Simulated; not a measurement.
## In-113 NMR of the central transition in Na4NbInSi3O12

Cell: a Materials Project structure (computed, not necessarily an observed phase), atoms as given.

Space group R3c:H (No. 161); a = 9.2400, c = 22.4875 Å, γ = 120.00°.

```csv
site,Wyckoff,site symmetry,x,y,z
Na1,18b,1,0.3050,0.3458,0.5807
Na7,6a,3.,0.0000,0.0000,0.4953
Nb,6a,3.,0.0000,0.0000,0.6468
In,6a,3.,0.0000,0.0000,0.3498
Si,18b,1,0.9606,0.3319,0.5845
O19,18b,1,0.2189,0.0335,0.3102
O25,18b,1,0.8038,0.9694,0.6931
O31,18b,1,0.0101,0.8239,0.4124
O37,18b,1,0.9672,0.1547,0.5884
```

One atom of each set is listed; the run and its k-mesh use a cell of 42 atoms with edges of 9.20, 9.20, 9.20 Å.

Computed with an electronic-structure code: DFT, r2SCAN, plane waves and PAW, scalar-relativistic, 500 eV cutoff, Γ-centred 3×3×3 k-points, Fermi–Dirac smearing 0.02 eV.

In-113 has I = 9/2 and Q = 761.0 mb (Pyykkö 2018); at 16.4 T its Larmor frequency is ν₀ = 153.6 MHz (from the bare nuclear moment; shielding lowers the observed one by a per cent or two). Only the quadrupole interaction is simulated: positions count from each site's isotropic chemical shift, and shift anisotropy, dipolar and J coupling are left out.

**Question.** Simulate the second-order pattern (static powder, Gaussian broadening 10 kHz) of site In (6 O at 2.09–2.19 Å).

**Answer.** The calculation gives C_Q = 112 MHz and η = 0.00, so ν_Q = 4.67 MHz and the centre of gravity lies at -740 ppm (-114 kHz).

offset (kHz), height and a bar:
```
   -411.8          0 
   -383.2         97 #############################
   -354.6        100 ##############################
   -326.0         66 ####################
   -297.4         53 ################
   -268.8         47 ##############
   -240.2         42 #############
   -211.6         40 ############
   -183.0         38 ###########
   -154.4         37 ###########
   -125.8         35 ##########
    -97.2         35 ###########
    -68.6         34 ##########
    -40.0         34 ##########
    -11.3         34 ##########
     17.3         27 ########
     45.9         28 ########
     74.5         30 #########
    103.1         33 ##########
    131.7         38 ###########
    160.3         46 ##############
    188.9         71 #####################
    217.5         69 #####################
    246.1          0
```

An axis of threefold or higher order runs through In, so V_zz lies along it and η is zero.

At this cell the r2SCAN pressure is -5 GPa, so with r2SCAN the cell would shrink if it were relaxed. The entry's cell may itself be off. The largest force is 0.3 eV/Å, so the atoms aren't at the calculated equilibrium and relaxing them would move these values. Without spin–orbit coupling (the program notes it for In) the gradients can shift by some per cent, and by up to a factor of two, as the program warns.

The run took 3.1 min of wall time (3.1 min of CPU time) and 2 GiB at its peak, on 1 thread of Intel Xeon Platinum 8375C CPU @ 2.90GHz (Ice Lake) (x86_64; 44 cores open to the job, memory cap 2.5 GiB, no GPU), a shared host with a load of 0.6 a core.
